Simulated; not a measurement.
AgYTe2 as one 4-atom ordering (R-3m) on the rocksalt lattice, relaxed with r2SCAN, was run in a plane-wave code under altered settings. All numbers are computed, without spin polarisation but where a row says otherwise.

```yaml
crystal:
  lattice:
    - [2.19896, 1.26957, 7.00552]
    - [-2.19896, 1.26957, 7.00552]
    - [0.00000, -2.53913, 7.00552]
  atoms:
    - { symbol: Ag, position: [0.00000, 0.00000, 0.00000] }
    - { symbol: Y, position: [0.50000, 0.50000, 0.50000] }
    - { symbol: Te, position: [0.25107, 0.25107, 0.25107] }
    - { symbol: Te, position: [0.74893, 0.74893, 0.74893] }
```

The base run's other keys:
```yaml
kpoints:
  mp_grid: { grid: [6, 6, 6] }
hamiltonian:
  xc: pbe
scf:
  occupations: { method: fixed }
  n_extra_bands: 5
```

It takes 6 iterations with 2315 plane waves at 420 eV and 32 k points, and leaves a mean stress of +0.27 GPa. The gap over this mesh is 0.823 eV. It ran on 4 threads of Arm Neoverse N1, on a shared host.

Outcomes, with energy and stress as changes against the base:
```tsv
setting	outcome	ΔF (meV/atom)	Δ mean stress (GPa)	gap on the mesh (eV)	iterations	wall time
scf.mixing.preconditioner: none	converged	0.0	0.00	0.823	6	4.2 s
scf.mixing.ndim: 30	converged	0.0	0.00	0.823	6	4.2 s
scf.occupations: fermi_dirac 0.001	converged	0.0	0.00	0.823	6	4 s
scf.n_extra_bands: 24	converged	0.0	0.00	0.823	7	5.9 s
basis.ecutrho_ratio: 12	converged	0.0	0.00	0.823	6	4.5 s
scf.occupations: gaussian 0.2	converged	0.0	0.00	0.823	6	3.6 s
scf.mixing.beta: 0.05	converged	0.0	0.00	0.823	8	4.3 s
scf.occupations: gaussian 0.05	converged	0.0	0.00	0.823	6	3.9 s
scf.mixing.ndim: 2	converged	0.0	0.00	0.823	8	4.4 s
scf.occupations: cold 0.2 (narrowed to 0.12 eV by the program)	converged	0.0	0.00	0.823	8	4.6 s
scf.occupations: methfessel_paxton 0.5	converged	+2.1	+0.02	0.815	7	3.7 s
scf.mixing.ndim: 1	converged	0.0	0.00	0.823	17	5.8 s
hamiltonian.dispersion: d4	converged	-425	-2.30	0.823	6	3.8 s
scf.max_iter: 1	not converged	–	–	–	1	1.9 s
```
A dash marks a value that wasn't obtained or can't be compared. Stress is positive in compression. The base took 4 s.

- scf.occupations: methfessel_paxton 0.5. The free energy moves by +2.1 meV an atom, the mean stress by +0.02 GPa and the gap on the mesh by -0.008 eV (to 0.815). The term −TS is +10.6 meV an atom, of a sign that arises since this scheme's broadening is partly negative. The width begins to be felt.
- hamiltonian.dispersion: d4. The free energy moves by -425 meV an atom, the mean stress by -2.30 GPa and the gap on the mesh by 0.000 eV (to 0.823). D4, pair terms with charge-dependent coefficients and a three-body term, adds to energy, forces and stress after the SCF and leaves the bands alone.
- scf.max_iter: 1. The calculation stopped without meeting its thresholds. It stopped after 1 iteration; the base needs 6. Nothing that it printed is a property of the solid. Error: did not converge after 1 iteration: dr2 = 5.12e-3 (threshold 1.00e-7), under the density mixer `msr1`, which `scf.mixing.algorithm: auto` chose by the deck's other keys (type `scf.mixing.algorithm: msr1` to keep it) […]

Within 1 meV an atom, 0.1 GPa and 0.005 eV of the base stay: scf.mixing.preconditioner: none; scf.mixing.ndim: 30; scf.occupations: fermi_dirac 0.001; scf.n_extra_bands: 24; basis.ecutrho_ratio: 12; scf.occupations: gaussian 0.2; scf.mixing.beta: 0.05; scf.occupations: gaussian 0.05; scf.mixing.ndim: 2; scf.occupations: cold 0.2; scf.mixing.ndim: 1.

No spin-orbit coupling is included; it can move band edges with weight on the heavy atoms by tenths of an eV.
